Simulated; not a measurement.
A starting guess for MoPt₂:

```xyz
3
Lattice="-1.6928 1.6928 4.1431 1.6928 -1.6928 4.1431 1.6928 1.6928 -4.1431" Properties=species:S:1:pos:R:3 pbc="T T T"
Mo     0.0000     0.0000     0.0000
Pt     0.0000     0.0000     2.7784
Pt     0.0000     0.0000     5.5079
```

### Question
What pressure and largest force component does r²SCAN (plane waves, PAW) find here?

### Answer
-5.8 GPa and 0.17 eV/Å.

### Question
Cell and atoms are relaxed under the start's symmetry. What changes?

### Answer
The volume shrinks by 2.2 % and the energy changes by -7 meV/atom; space group I4/mmm. Structure at the end of this relaxation, on a 14×14×14 k-mesh:
```xyz
3
Lattice="-1.6769 1.6769 4.1275 1.6769 -1.6769 4.1275 1.6769 1.6769 -4.1275" Properties=species:S:1:pos:R:3 pbc="T T T"
Mo     0.0000     0.0000     0.0000
Pt     0.0000     0.0000     2.7588
Pt     0.0000     0.0000     5.4961
```

A made-up cell: these elements were put on the sites of a structure type; neither database checked (COD, Materials Project) lists it. COD files the formula under space group No. 71, so this cell is another polymorph or a model. Whether it is the stable phase at ambient conditions was not checked. Symmetry was held in the r²SCAN relaxation; whether a distortion lowers the energy is not shown. No spin polarisation was allowed. Scalar-relativistic: spin–orbit coupling is off unless named, which matters more the heavier the elements.

Potentials: the earlier of the program's two PAW sets. The files were generated under PBE; for other functionals the program regenerates the frozen cores, and for LDA and PBEsol the local potential too.
